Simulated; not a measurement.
Tl:
```cif
data_Tl2
_chemical_formula_sum 'Tl2'
_space_group_name_H-M_alt 'P 1'
_space_group_IT_number 1
_cell_length_a 3.46114
_cell_length_b 3.46114
_cell_length_c 5.51240
_cell_angle_alpha 90.000
_cell_angle_beta 90.000
_cell_angle_gamma 120.000
loop_
_space_group_symop_operation_xyz
  'x, y, z'
loop_
_atom_site_label
_atom_site_type_symbol
_atom_site_fract_x
_atom_site_fract_y
_atom_site_fract_z
_atom_site_occupancy
Tl1 Tl 0.33333 0.66667 0.75000 1
Tl2 Tl 0.66667 0.33333 0.25000 1
```

Relaxed with the unnamed program at the PBEsol level (PAW). Indices refer to the conventional cell of P6_3/mmc, a = b = 3.461 Å, c = 5.512 Å, α = β = 90.00°, γ = 120.00°.

Q: Simulate the powder diffraction pattern (Fe Kα, λ = 1.93735 Å; lines above 1 %) up to 2θ = 90°.

A: Simulated powder pattern, Fe Kα, λ = 1.93735 Å (kinematic, ideal powder, no thermal factors, no anomalous dispersion; the 30 strongest lines at most, above 1 %, up to 2θ = 90°):

```tsv
2θ (°)	d (Å)	I/Imax (%)	hkl
37.71	2.997	24	(1 0 -1 0)
41.15	2.756	25	(0002)
43.17	2.633	100	(1 0 -1 1)
57.04	2.029	15	(1 0 -1 2)
68.08	1.731	19	(1 1 -2 0)
76.39	1.567	21	(1 0 -1 3)
80.53	1.499	3.1	(2 0 -2 0)
82.74	1.466	24	(1 1 -2 2)
84.10	1.446	17	(2 0 -2 1)
89.32	1.378	3.4	(0004)
```

The PBEsol relaxation kept the symmetry of its start. Axis ratios of metals converge slowly with the k-mesh, so a and c are less sure than the volume. Spin–orbit coupling is left out wherever it is not named.

Potentials: the earlier of the program's two PAW sets. The files were generated under PBE; for other functionals the program regenerates the frozen cores, and for LDA and PBEsol the local potential too.
